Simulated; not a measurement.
## MnGa4 and its competing phases

All numbers below come from an electronic-structure code, DFT PBE, scalar-relativistic, plane waves, PAW. All cells share a 420 eV cutoff and Γ-centred k meshes spaced at most about 0.3 Å⁻¹ (about 0.25 or finer for metals, 2π included). Spin is collinear.

Formation energies are uncorrected and refer to the elements' standard structures at the same level.

All energies are static (0 K, no zero-point motion). Another magnetic order may lie lower.

The competitors are the elements and 6 reference phases of this chemical system (from databases or known types: Mn2Ga5, Mn4Ga, MnGa, MnGa3, MnGa4, MnGa6), relaxed at the same level; other known phases may be missing.

The candidate was reached from: random cell.

```cif
data_structure
_symmetry_space_group_name_H-M 'P-3m1'
_symmetry_Int_Tables_number 164
_cell_length_a 4.0066
_cell_length_b 4.0066
_cell_length_c 7.3215
_cell_angle_alpha 90.000
_cell_angle_beta 90.000
_cell_angle_gamma 120.000
_cell_volume 101.79
loop_
_atom_site_label
_atom_site_type_symbol
_atom_site_symmetry_multiplicity
_atom_site_Wyckoff_symbol
_atom_site_fract_x
_atom_site_fract_y
_atom_site_fract_z
_atom_site_occupancy
Mn1 Mn 1 a 0.00000 0.00000 0.00000 1
Ga1 Ga 2 d 0.33333 0.66667 0.14207 1
Ga2 Ga 2 c 0.00000 0.00000 0.33474 1
```

Problem. Is it stable, and against what?

Solution. Not the lowest form: another structure of the same formula lies lower. Its formation energy is 0.111 eV/atom. The lowest competing phase at this composition is this:

```tsv
phase	space group	source	share of atoms	ΔE_f (eV/atom)
MnGa4	Im-3m (No. 229)	Materials Project	1.0000	-0.164
```

The candidate lies 0.28 eV/atom above this phase (0.27 eV/atom from unrounded values). The candidate matches no cell in the subsets of the Crystallography Open Database and the Materials Project at hand. The margin is far too high for a likely synthesis. It carries parallel moments up to 2.6 μB.
